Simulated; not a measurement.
Two runs on ScAu

Structure from Materials Project entry mp-11256 (possibly hypothetical), not relaxed further. The listed cell was then made from it by scaling, straining or moving an atom.

First run: DFT, PBEsol, all-electron LAPW, scalar-relativistic.

Command: `dft run input.yaml --threads 1 --pin off --max-ram 2048MiB --backend cpu --events-out ev --progress --plain --runs-dir out` The run took 23 s on 1 thread of Intel(R) Xeon(R) Platinum 8488C (Sapphire Rapids), on a shared host.

```yaml
crystal:
  lattice:
    - [3.4350888334, 0.0, 0.0]
    - [0.0, 3.4350888334, 0.0]
    - [0.0, 0.0, 3.4350888334]
  atoms:
    - { symbol: Sc, position: [0.5, 0.5, 0.5] }
    - { symbol: Au, position: [0.0, 0.0, 0.0] }
kpoints:
  mp_grid: { grid: [12, 12, 12] }
scf:
  occupations: { method: fermi_dirac, width: 0.08 }
hamiltonian:
  xc: pbesol
  pseudopotentials: { kind: all_electron, lapw: { basis_error: 0.00025 } }
output:
  forces: true
  stress: true
  eigenvalues: true
```

Result: converged; pressure -6.94 GPa; no gap on the k mesh; 10 SCF iterations.

Spin–orbit coupling is left out, though it moves levels of the heavy atoms by tenths of an eV or more.

The input is then changed:

```diff
@@ -12,5 +12,5 @@
   occupations: { method: fermi_dirac, width: 0.08 }
 hamiltonian:
-  xc: pbesol
+  xc: lda
   pseudopotentials: { kind: all_electron, lapw: { basis_error: 0.00025 } }
 output:
@@ -18,3 +18,5 @@
   stress: true
   eigenvalues: true
+basis:
+  xc_grid: 3
```

(1) Predict the outcome of the changed run.

Results:

(1) It converged; pressure -10.24 GPa; no gap on the k mesh; 10 SCF iterations.
